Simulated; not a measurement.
KNbO$_{3}$: computed property card

KNbO3:
```
KNbO3
1.0
    2.86843     1.65609     2.35474
   -2.86843     1.65609     2.35474
    0.00000    -3.31218     2.35474
K Nb O
1 1 3
Cartesian
  0.00000   0.00000   6.97633
  0.00000   0.00000   3.53849
  1.41813   0.81876   4.48581
 -1.41813   0.81876   4.48581
  0.00000  -1.63752   4.48581
```

Space group R3m (No. 160); conventional cell a = 5.7369 Å, b = 5.7369 Å, c = 7.0642 Å, α = 90.00°, β = 90.00°, γ = 120.00°.

Method: the unnamed program at the PBE level (PAW). Structure relaxed to zero pressure with the same functional. Other levels are named where they apply.

Cell and energy:

```yaml
volume_per_atom: 13.42 Å³
density: 4.45 g/cm³
Formation energy from the elements (no fitted shifts): -2.51 eV/atom
```

Electronic structure:

```yaml
band_gap: 2.49 eV (indirect)
valence_band_maximum: at T
conduction_band_minimum: off the standard path, at k = (-0.062, 0.008, 0.008) in fractions of the reciprocal vectors
smallest_direct_gap_on_the_standard_path: 3.40 eV
electron_effective_mass: 0.65, 0.76, 3.1 mₑ (principal values)
hole_effective_mass: 1.4, 1.4, 2.6 mₑ (principal values)
HSE06 gap on the PBE cell: 3.81 eV
Gap with spin–orbit coupling: 2.46 eV
```

Mechanics:

```yaml
Bulk modulus (Birch–Murnaghan fit): 100 GPa
Pressure derivative B′: 9.0
Elastic constants (relaxed ions, GPa): C11 = 195, C12 = 69.6, C13 = 43.0, C14 = -34.4, C33 = 191, C44 = 23.7
mechanical_stability: stable (all eigenvalues of C positive)
Piezoelectric stress constants (proper, relaxed ions, C/m²): e15 = e24 = 4.40, e16 = e21 = 2.60, e22 = -2.60, e31 = e32 = 2.18, e33 = 2.94
```

Dielectric response:

```yaml
Electronic dielectric constant ε∞ (DFPT): 5.29 (xx = yy), 4.73 (zz)
Static dielectric constant ε0 (ions relaxed, cell fixed): 31.7 (xx = yy), 18.8 (zz)
Born charges (a third of the trace): K +1.17, Nb +7.40, O -2.86 e
Largest static χ(2) component: 47 pm/V
```

Phonons:

```yaml
Highest zone-centre frequency (without LO–TO term): 17.60 THz
zone_centre_stability: no imaginary mode at Γ
```

Charges:

```yaml
bader_charges: K +0.83, Nb +2.70, O -1.18 e
```

This is a known low-temperature phase of the composition, computed here at zero pressure and temperature. Symmetry was held in the PBE relaxation. No spin polarisation was allowed. Signs of piezoelectric constants follow the polarity of the cell as given. The references are the lowest solids computed at this level, not always the standard phases (solids in place of the gases). Spin–orbit coupling is left out wherever it is not named.

Potentials: the later of the program's two PAW sets.
